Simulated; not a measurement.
Input:

Input:
```yaml
crystal:
  lattice:
    - [-1.9178482921, 1.9178482921, 4.252257953]
    - [1.9178482921, -1.9178482921, 4.252257953]
    - [1.9178482921, 1.9178482921, -4.252257953]
  atoms:
    - { symbol: Ta, position: [0.0, 0.0, 0.0] }
    - { symbol: Al, position: [0.5, 0.5, 0.0] }
    - { symbol: Al, position: [0.75, 0.25, 0.5] }
    - { symbol: Al, position: [0.25, 0.75, 0.5] }
kpoints:
  mp_grid: { grid: [15, 15, 15] }
hamiltonian:
  xc: r2scan
  pseudopotentials: { kind: paw }
scf:
  occupations: { method: gaussian, width: 0.1 }
relax:
  f_tol: 0.01
  max_steps: 60
  cell: { stress_tol: 0.015 }
output: { eigenvalues: true }
```

Output (shortened):

```
Pseudopotential: Ta, paw, valence charge 13
Pseudopotential: Al, paw, valence charge 3
Functional definition: r2SCAN
Crystal: 4 atoms, lattice volume = 62.562 Å³
Basis set: ecut = 500 eV, 1555 PW (Γ), exchange–correlation on 160×160×160 points (64 copies of the dense FFT grid, shifted against one another)
Bands: 15, of which v1, the nominal top of the filled ones, is band 11 counted from 1 (10 counted from 0)
Symmetry: 16 space group operations
Space group: I4/mmm (ITA 139), of the structure as read, at distance tolerance 4.0e-5 Å
k-points: 288 of 3375
SCF iter   1: F=—  HF=-11566.980956 eV  |F-HF|=—  |Δ(HF+E_count)|=         —  Δρ=6.58e-3  dr2=4.43e-2  dr2_τ=4.02e-2  ethr=1.77e-3  ⟨swp⟩=5.6  Hψ=25874  notcnv=0
preconditioner: auto → Kerker (q_TF=auto, 2.292 Å⁻¹)
SCF iter   2: F=—  HF=-11567.028969 eV  |F-HF|=—  |Δ(HF+E_count)|=   4.80e-2  Δρ=3.24e-3  dr2=5.56e-3  dr2_τ=6.58e-4  ethr=2.01e-4  ⟨swp⟩=2.0  Hψ=9751  notcnv=0
SCF iter   3: F=—  HF=-11567.029254 eV  |F-HF|=—  |Δ(HF+E_count)|=   2.85e-4  Δρ=1.34e-3  dr2=9.71e-4  dr2_τ=7.70e-5  ethr=2.53e-5  ⟨swp⟩=2.1  Hψ=5834  notcnv=0
SCF iter   4: F=—  HF=-11567.029115 eV  |F-HF|=—  |Δ(HF+E_count)|=   1.39e-4  Δρ=2.14e-4  dr2=3.19e-5  dr2_τ=1.70e-6  ethr=4.41e-6  ⟨swp⟩=2.3  Hψ=7113  notcnv=0
SCF iter   5: F=—  HF=-11567.029110 eV  |F-HF|=—  |Δ(HF+E_count)|=   4.19e-6  Δρ=2.21e-5  dr2=3.21e-7  dr2_τ=6.59e-8  ethr=1.45e-7  ⟨swp⟩=2.4  Hψ=5871  notcnv=0
SCF iter   6: F=-11567.029111 eV  HF=-11567.029111 eV  |F-HF|=4.48e-9  |Δ(HF+E_count)|=   3.07e-8  Δρ=5.51e-6  dr2=2.62e-8  dr2_τ=6.25e-10  ethr=4.55e-10  ⟨swp⟩=5.6  Hψ=20469  notcnv=0
SCF 1 converged in 6 iterations: F = -11567.029111 eV  dr2 = 2.62e-8
relax step   1: F+E_penalty+E_count = -11567.02911052 eV  Δ(F+E_penalty+E_count) = +0.000e0 eV  max|allowed force component| = 1.388e-17 eV/Å  Δτ_max = 0.0000 Å  P = -0.001 GPa  Ω = 62.562 Å³  (6 SCF iters, dr2 threshold 1.00e-7 eV, accepted)
Crystal: 4 atoms, lattice volume = 62.562 Å³
iter 1 solved again at ethr=4.08e-8 eV; its pass at ethr=3.10e-3 eV (dr2=8.98e-6 eV) is discarded
SCF iter   1: F=—  HF=-11567.029109 eV  |F-HF|=—  |Δ(HF+E_count)|=         —  Δρ=5.50e-6  dr2=2.57e-8  dr2_τ=5.96e-10  ethr=4.08e-8  ⟨swp⟩=3.0  Hψ=38897  notcnv=0
preconditioner: auto → Kerker (q_TF=auto, 2.292 Å⁻¹)
SCF iter   2: F=—  HF=-11567.029111 eV  |F-HF|=—  |Δ(HF+E_count)|=   1.62e-6  Δρ=3.79e-6  dr2=1.16e-8  dr2_τ=6.08e-11  ethr=1.17e-10  ⟨swp⟩=2.0  Hψ=6745  notcnv=0
SCF iter   3: F=—  HF=-11567.029111 eV  |F-HF|=—  |Δ(HF+E_count)|=   5.44e-9  Δρ=5.47e-7  dr2=2.20e-10  dr2_τ=5.68e-11  ethr=5.26e-11  ⟨swp⟩=2.0  Hψ=6274  notcnv=0
SCF iter   4: F=—  HF=-11567.029111 eV  |F-HF|=—  |Δ(HF+E_count)|=  1.09e-10  Δρ=1.31e-7  dr2=8.78e-12  dr2_τ=1.91e-13  ethr=1.00e-12  ⟨swp⟩=2.0  Hψ=6224  notcnv=0
SCF iter   5: F=-11567.029111 eV  HF=-11567.029111 eV  |F-HF|=3.64e-12  |Δ(HF+E_count)|=  3.64e-12  Δρ=1.47e-8  dr2=1.64e-13  dr2_τ=1.98e-14  ethr=1.00e-12  ⟨swp⟩=5.2  Hψ=17729  notcnv=0
SCF 2 converged in 5 iterations: F = -11567.029111 eV  dr2 = 1.64e-13
relax step   2: F+E_penalty+E_count = -11567.02911053 eV  Δ(F+E_penalty+E_count) = -7.371e-9 eV  max|allowed force component| = 1.214e-17 eV/Å  Δτ_max = 0.0000 Å  P = -0.001 GPa  Ω = 62.562 Å³  stress off target by 1.02e-2 GPa  SCF on the basis re-selected at …
basis re-selected at this cell: Δ(F+E_penalty+E_count) = -7.371e-9 eV, ΔP =  0.000 GPa vs the last step
the relaxation is at rest under the 16 symmetry operations that the run kept from its start: a minimum is not shown …
SCF converged after 5 iterations
Stability not checked: this state was not tested for a lower state beside it, because too few of the mixer's solves of this state at the end of the SCF gave a …
Free energy (F): -11567.029111 eV
Harris-Foulkes:  -11567.029111 eV  (|F-HF|=3.64e-12)
Internal energy: -11567.025724 eV  (E = F + TS)
E sigma→0 (E₀):  -11567.027417 eV
Entropy (-TS):   -0.003386 eV (-0.847 meV/atom)
Fermi energy:    11.854726 eV
--- Per-component energies (eV) ---
  E_band       = -149.507896
  E_kinetic    = 441.381252
  E_local      = -956.793503  (includes V_loc(G=0)·N_el)
  E_nonlocal   = 44.822928
  E_hartree    = 378.431024
  E_xc         = -316.886951
  E_vxc        = -318.628853  (∫ρ·V_xc dr)
  E_paw        = -9843.447381  (= ΣΔE_a)
  E_vpaw       = -132.117169  (= ΣTr[D̂ρ^β])
  E_aug_tail   = 0.000081  (compensation charges beyond the density's cutoff)
  E_vtau       = 14.965321  (kinetic-family band-sum trace: ∫τ·v_τ [+ j·A + Jᵃ·Aᵃ] dr)
  E_ewald      = -1313.596569
  E_core_change = -0.936604  (= ΣΔE_core)
  E_smearing   = -0.003386  (= −TS)
  E_closure    =  0.000000  (closes the sum)
  Σ components = -11567.029111   (vs F -11567.029111, Δ=0.00e0)
  [band-id]    e_kinetic+e_local+e_nonlocal+2·e_hartree+e_vxc+e_vpaw+e_augmentation_tail+e_vtau = -149.507895   (vs E_band -149.507896, Δ=6.65e-7)
--- Forces (eV/Å), atoms counted from 1 ---
  atom   1  Ta     0.00000000     0.00000000     0.00000000
  atom   2  Al     0.00000000     0.00000000     0.00000000
  atom   3  Al     0.00000000     0.00000000     0.00000000
  atom   4  Al     0.00000000     0.00000000     0.00000000
  max |Σ_I F_I| component: 3.12e-17 eV/Å
--- Stress (GPa, compression-positive) ---
       -0.006749       0.000000       0.000000
        0.000000      -0.006749       0.000000
        0.000000       0.000000       0.010164
  P = ⅓ Tr σ = -0.0011 GPa (-0.011 kbar)
--- Band table (eV; the first three rows and the last of 288) ---
  k-point 0: bands = ["-57.5625", "-23.5519", "-23.5519", "-23.3788", "0.2737", "7.7352", "8.6183", "8.9164", "9.4535", "9.4535", "11.9929", "13.1661", "13.1661", "13.8077", "14.0052"]
  k-point 1: bands = ["-57.5625", "-23.5543", "-23.5539", "-23.3785", "0.3808", "7.8323", "8.3744", "8.8673", "9.1774", "9.7065", "11.3813", "13.3189", "13.4036", "13.7297", "14.4036"]
  k-point 2: bands = ["-57.5622", "-23.5608", "-23.5595", "-23.3776", "0.6986", "7.9966", "8.1117", "8.5603", "8.7515", "10.0595", "10.2904", "13.6082", "13.6402", "13.7088", "15.3310"]
  k-point 287: bands = ["-57.5624", "-23.5548", "-23.5522", "-23.3849", "2.5346", "2.7507", "8.1918", "9.8321", "10.2794", "11.1133", "11.7272", "11.8227", "12.2739", "15.1452", "17.5381"]
--- Relaxed structure (1 steps of the walk, 1 accepted, 1 SCFs on fresh bases) ---
  F+E_penalty+E_count = -11567.02911053 eV   max|allowed force component| = 1.214e-17 eV/Å   (the final SCF, on the basis selected at the relaxed cell)
  cell:  # Å, volume = 62.5616 Å³
    - [-1.9178482921, 1.9178482921, 4.252257953]
    - [1.9178482921, -1.9178482921, 4.252257953]
    - [1.9178482921, 1.9178482921, -4.252257953]
  atoms:
    - { symbol: Ta, position: [0.0, 0.0, 0.0] }
    - { symbol: Al, position: [0.5, 0.5, 0.0] }
    - { symbol: Al, position: [0.75, 0.25000000000000006, 0.5] }
    - { symbol: Al, position: [0.25000000000000006, 0.75, 0.5] }
```

Cost: very roughly 80 core-seconds on shared cores.

The first step of the workflow began from a Materials Project structure, measured or hypothetical; the Crystallography Open Database files this formula in space group No. 139, but the cells were not matched. Its standing as an ambient phase is unchecked. The r²SCAN relaxation kept the symmetry of its start; whether a distortion lowers the energy is not shown. The run is not spin-polarised. Scalar-relativistic: spin–orbit coupling is off unless named, which matters more the heavier the elements.

Potentials: the later of the program's two PAW sets.

The program is a plane-wave DFT code.
